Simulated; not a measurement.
Question: LaAs (rock salt, Fm-3m) is relaxed with r²SCAN in a plane-wave PAW code. What lattice parameters of the conventional cell result?

Answer: a = 6.200 Å.

Question: Is it a metal or does it have a gap at this level?

Answer: A gap of 0.08 eV, indirect.

The workflow started from a Materials Project entry (that database holds measured and hypothetical structures alike); the Crystallography Open Database files this formula in space group No. 225, but the cells were not matched. Its standing as an ambient phase is unchecked. Symmetry was held in the r²SCAN relaxation; whether a distortion lowers the energy is not shown. Scalar-relativistic: spin–orbit coupling is off unless named, which matters more the heavier the elements.

Potentials: the earlier of the program's two PAW sets.
